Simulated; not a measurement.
Screening candidate structures of Cd6Te

Method: DFT PBE, scalar-relativistic, plane waves, PAW. No spin polarisation. Energies are free energies per atom, good to about 0.1 eV/atom between metallic cells, end volumes are rough, and groups of ends are read at 0.1 Å.

The candidates are structure types from databases with the species swapped, cells proposed by chemical analogy and random cells on Wyckoff sites, with guessed sizes.

| # | made from | sites | V start (Å³/atom) |
| --- | --- | --- | --- |
| 1 | ReF6 cell (I4/mmm) | Cd 4e, 8i; Te 2a | 34.0 |
| 2 | random sites (Pm-3) | Cd 6g; Te 1a | 28.9 |
| 3 | SmB6 cell (Pm-3m) | Cd 6e; Te 1b | 24.4 |
| 4 | random sites (P6/mmm) | Cd 6k; Te 1b | 27.9 |
| 5 | proposed by analogy (P-31m) | Cd 6k; Te 1a | 24.4 |
| 6 | random sites (Fm-3m) | Cd 24d; Te 4b | 31.6 |
| 7 | random sites (F-43m) | Cd 24f; Te 4c | 24.5 |
| 8 | Ti6O cell (P-31m) | Cd 6k; Te 1a | 28.8 |
| 9 | random sites (P6/mmm) | Cd 6m; Te 1b | 30.8 |
| 10 | proposed by analogy (P6_3/m) | Cd 6h, 6h; Te 2d | 24.3 |
| 11 | proposed by analogy (P4/mmm) | Cd 4i, 1b, 1d; Te 1a | 24.3 |
| 12 | random sites (P6/mmm) | Cd 3f, 1a, 2d; Te 1b | 26.9 |
| 13 | random sites (R-3m) | Cd 18h; Te 3b | 30.5 |
| 14 | RuF6 cell (Im-3m) | Cd 12e; Te 2a | 34.0 |
| 15 | MoCl6 cell (P-31m) | Cd 6k; Te 1b | 25.1 |
| 16 | random sites (R-3m) | Cd 18g; Te 3b | 24.5 |
| 17 | EuB6 cell (Pm-3m) | Cd 6f; Te 1a | 24.4 |
| 18 | random sites (Fm-3m) | Cd 24e; Te 4b | 30.3 |
| 19 | SmC6 cell (P6/mmm) | Cd 6k; Te 1a | 20.6 |
| 20 | Zn6Mo cell (Fm-3m) | Cd 24d; Te 4a | 26.7 |

Q: Which candidates end lowest after the short relaxation, and how do the others rank?

A: The lowest end has space group P4/mmm (No. 123) and 26.0 Å³/atom; only candidate 11 reaches it. The lowest start before relaxing, candidate 11, is that one. 3 other ends lie within 0.1 eV/atom of it, so the top isn't resolved yet.

```tsv
#	E start (eV/atom)	E end (eV/atom)	end group	V end (Å³/atom)	finished	same end as
11	0.02	0.00	P4/mmm	26.0	yes	-
5	0.09	0.00	P-31m	27.2	yes	-
10	0.09	0.04	P2_1/m	26.0	yes	-
15	2.13	0.06	P-31m	27.7	yes	-
8	0.55	0.06	P-31m	27.8	yes	15
9	2.93	0.11	P6/mmm	29.1	stopped early	-
12	0.13	0.13	P6/mmm	26.9	yes	-
4	3.70	0.15	P6/mmm	26.0	stopped early	-
13	0.37	0.16	R-3m	34.4	yes	-
6	0.21	0.16	Fm-3m	27.2	yes	-
20	0.17	0.17	Fm-3m	26.7	yes	6
7	0.22	0.17	Fm-3m	27.6	yes	6
18	0.42	0.23	Fm-3m	39.8	yes	-
2	0.67	0.24	Pm-3	28.4	yes	-
16	9.21	0.38	R-3m	26.9	stopped early	-
19	13.66	0.39	P6/mmm	32.4	stopped early	-
1	2.40	0.46	Im-3m	51.9	yes	-
14	2.24	0.46	Im-3m	51.8	yes	1
3	2.59	0.57	Pm-3m	46.8	yes	-
17	2.68	0.57	Pm-3m	46.9	yes	3
```

Energies count from the lowest end; groups are read at 0.1 Å. Cells stopped early, at the step cap or the time limit, are upper bounds. Ends are matched loosely, so a merged end can be a slightly distorted copy, and ends listed apart can be strained forms of one structure.

Spin–orbit coupling, which can matter for Te, is left out. The runs shown took about 29 CPU minutes on Intel(R) Xeon(R) Platinum 8175M CPU @ 2.50GHz (Skylake/Cascade Lake), a shared host. Some types were kept out of the candidates beforehand, so the set may lack a known form.
